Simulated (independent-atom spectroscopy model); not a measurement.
**X-ray reflectivity of La / GaN**

Model calculation of the specular X-ray reflectivity by Parratt recursion with Névot-Croce roughness and Henke factors; no beam divergence or background; θ is the grazing angle of incidence, not 2θ. Photon energy 6930.3 eV; layers from the top.

```csv
layer,density (g/cm³),thickness (nm),roughness of its top (nm)
La,6.13,40.9,0.97
GaN,6.15,substrate,1
```

(θ (°), log₁₀ R): (0.080, -0.05), (0.110, -0.06), (0.140, -0.08), (0.170, -0.11), (0.200, -0.13), (0.230, -0.16), (0.260, -0.20), (0.290, -0.25), (0.320, -0.33), (0.350, -0.47), (0.380, -0.68), (0.410, -0.94), (0.440, -1.15), (0.470, -1.39), (0.500, -1.51), (0.530, -1.70), (0.560, -1.90), (0.590, -1.95), (0.620, -2.09), (0.650, -2.31), (0.680, -2.35), (0.710, -2.40), (0.740, -2.61), (0.770, -2.76), (0.800, -2.74), (0.830, -2.83), (0.860, -3.07), (0.890, -3.14), (0.920, -3.11), (0.950, -3.24), (0.980, -3.48), (1.010, -3.50), (1.040, -3.47), (1.070, -3.62), (1.100, -3.86), (1.130, -3.86), (1.160, -3.82), (1.190, -3.99), (1.220, -4.23), (1.250, -4.21), (1.280, -4.18), (1.310, -4.34), (1.340, -4.59), (1.370, -4.58), (1.400, -4.53), (1.430, -4.70), (1.460, -4.96), (1.490, -4.95), (1.520, -4.90), (1.550, -5.05), (1.580, -5.32), (1.610, -5.32), (1.640, -5.27), (1.670, -5.41), (1.700, -5.69), (1.730, -5.72), (1.760, -5.65), (1.790, -5.78), (1.820, -6.06), (1.850, -6.12)

The reflectivity stays below one half from 0.32° on. Away from its ends the grid shows 9 minima deeper than 0.02 in log₁₀ R, and log₁₀ R is -6.1 at 1.85°.
